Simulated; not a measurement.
From formation energies to a reaction energy: MoW3

Method: DFT PBE, scalar-relativistic, plane waves, PAW. Settings: cutoff 420 eV, Γ-centred meshes spaced at most about 0.3 Å⁻¹, and about 0.25 Å⁻¹ or finer for metals (2π included), Gaussian smearing. No spin polarisation.

Formation energies are uncorrected and refer to the elements' standard structures at the same level.

These are static total energies at zero pressure. These runs have no spin–orbit coupling, which can matter for W.

A trial structure of MoW3 (reached from: ZrI3 type (P6_3/mcm), changed on relaxing; relaxed: space group P6/mmm (No. 191), a = 5.380 Å, c = 2.666 Å) has a formation energy of 0.541 eV/atom. At its composition the lowest mixture among the elements and 1 reference phase computed alike (others may be missing) consists of these:

```tsv
phase	source	ΔE_f (eV/atom)
W (solid)	element	0.000
MoW (Cmmm)	Materials Project	-0.002
```

Question: Write the balanced decomposition and find its energy per atom, per formula unit and per mole of formula units.

Answer: Balancing Mo and W gives MoW3 → 2 W + MoW. The left side holds 4 atoms, and the products take 2/4 (W) and 2/4 (MoW) of them. The mixture therefore lies at 2/4 × (0.000) + 2/4 × (-0.002) = -0.001 eV/atom. The reaction energy is -0.001 − (0.541) = -0.542 eV/atom. Times 4 atoms that is -2.168 eV per MoW3, and times 96.485 it is -209 kJ per mole of MoW3. Decomposition is downhill, so the trial structure is unstable against this mixture.
